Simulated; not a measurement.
Input and command of a calculation (plane waves; scalar-relativistic PAW potentials unless the input names others):

```yaml
crystal:
  lattice:
    - [-1.8601750422, 1.8601750422, 5.9149093391]
    - [1.8601750422, -1.8601750422, 5.9149093391]
    - [1.8601750422, 1.8601750422, -5.9149093391]
  atoms:
    - { symbol: In, position: [0.6444683153, 0.6444683153, 0.0] }
    - { symbol: In, position: [0.3555316847, 0.3555316847, 0.0] }
    - { symbol: Se, position: [0.0, 0.0, 0.0] }
kpoints:
  mp_grid: { grid: [18, 18, 18] }
hamiltonian:
  xc: pbe
scf:
  occupations: { method: gaussian, width: 0.1 }
output:
  forces: true
  eigenvalues: true
  stress: true
accuracy: low
```

```bash
dft run input.yaml --threads 1 --pin off --max-ram 2560MiB --backend cpu --events-out ev --progress --plain --runs-dir out
```

Abridged log:
```
Pseudopotentials: kind: paw
Pseudopotential: In, paw, valence charge 13, recommended cutoff 420 eV (normal)
Pseudopotential: Se, paw, valence charge 16, recommended cutoff 420 eV (normal)
Functional definition: PBE
Crystal: 3 atoms, lattice volume = 81.868 Å³
Basis set: ecut = 420 eV, 1591 PW (Γ), FFT grids on a1+a3, a2+a3, a3, exchange–correlation on 50×50×90 points (8 copies of the dense FFT grid, shifted against one another)
Bands: 26, of which v1, the nominal top of the filled ones, is band 21 counted from 1 (20 counted from 0)
Symmetry: 16 space group operations
Space group: I4/mmm (ITA 139), of the structure as read, at distance tolerance 4.3e-5 Å
k-points: 480 of 5832
Initial density: superposition of atomic densities (neutral atoms: chi_scale 0, normalization atom), corrected by the library's trained network
Initial wavefunctions: pseudopotential atomic-orbital guess
Functional: x = pbe(κ = 0.804, μ = 0.21951497), c = pbe(β = 0.06672455)
SCF iter   1: F=—  HF=-16665.428087 eV  |F-HF|=—  |Δ(HF+E_count)|=         —  Δρ=1.77e-3  dr2=6.45e-3  ethr=1.77e-3  ⟨swp⟩=6.1  Hψ=53708  notcnv=0
SCF iter   2: F=—  HF=-16665.425469 eV  |F-HF|=—  |Δ(HF+E_count)|=   2.62e-3  Δρ=8.84e-4  dr2=1.80e-3  ethr=1.54e-5  ⟨swp⟩=2.3  Hψ=23098  notcnv=0
SCF iter   3: F=—  HF=-16665.425271 eV  |F-HF|=—  |Δ(HF+E_count)|=   1.98e-4  Δρ=2.98e-4  dr2=1.46e-4  ethr=4.27e-6  ⟨swp⟩=2.0  Hψ=13417  notcnv=0  defer=1
SCF iter   4: F=—  HF=-16665.425251 eV  |F-HF|=—  |Δ(HF+E_count)|=   2.01e-5  Δρ=1.56e-4  dr2=3.76e-5  ethr=3.48e-7  ⟨swp⟩=2.6  Hψ=22332  notcnv=0  defer=1
SCF iter   5: F=—  HF=-16665.425236 eV  |F-HF|=—  |Δ(HF+E_count)|=   1.45e-5  Δρ=5.18e-5  dr2=4.57e-6  ethr=8.96e-8  ⟨swp⟩=3.0  Hψ=22337  notcnv=0  defer=1
SCF iter   6: F=—  HF=-16665.425235 eV  |F-HF|=—  |Δ(HF+E_count)|=   1.11e-6  Δρ=2.98e-5  dr2=7.48e-7  ethr=1.09e-8  ⟨swp⟩=2.0  Hψ=22186  notcnv=0  defer=1
SCF iter   7: F=-16665.425235 eV  HF=-16665.425235 eV  |F-HF|=1.44e-8  |Δ(HF+E_count)|=   5.99e-8  Δρ=7.74e-6  dr2=5.01e-8  ethr=2.38e-10  ⟨swp⟩=6.2  Hψ=60011  notcnv=0
SCF 1 converged in 7 iterations: F = -16665.425235 eV  dr2 = 5.01e-8
SCF converged after 7 iterations
Free energy (F): -16665.425235 eV
Harris-Foulkes:  -16665.425235 eV  (|F-HF|=1.44e-8)
Internal energy: -16665.419125 eV  (E = F + TS)
E sigma→0 (E₀):  -16665.422180 eV
Entropy (-TS):   -0.006111 eV (-2.037 meV/atom)
Fermi energy:    8.788551 eV
--- Forces (eV/Å), atoms counted from 1 ---
  atom   1  In     0.00000000     0.00000000     0.00196835
  atom   2  In     0.00000000     0.00000000    -0.00196835
  atom   3  Se     0.00000000     0.00000000     0.00000000
--- Stress (GPa, compression-positive) ---
       -0.007729       0.000000       0.000000
        0.000000      -0.007729       0.000000
        0.000000       0.000000       0.014060
  P = ⅓ Tr σ = -0.0005 GPa (-0.005 kbar)
```

Apart from outputs, empty bands and the relaxation, which only the reference makes, the input differs from a reference run on usual settings in accuracy: not typed → "low"; basis.ecutwfc: 420 → not typed. The reference, at the same geometry, ended its own course with pressure 0.00 GPa, largest force 0.002 eV/Å, no gap on the mesh. This run converged in 7 SCF iterations with an energy at zero smearing within 0.01 meV/atom of the reference's, pressure 0.00 GPa, largest force 0.002 eV/Å, no gap on the mesh. Its accuracy level is looser than usual, yet energy, pressure and forces hardly moved.

The run took 30 s on 1 thread of Intel(R) Xeon(R) Platinum 8488C (Sapphire Rapids), with other jobs on the host, peak memory 0.96 GiB.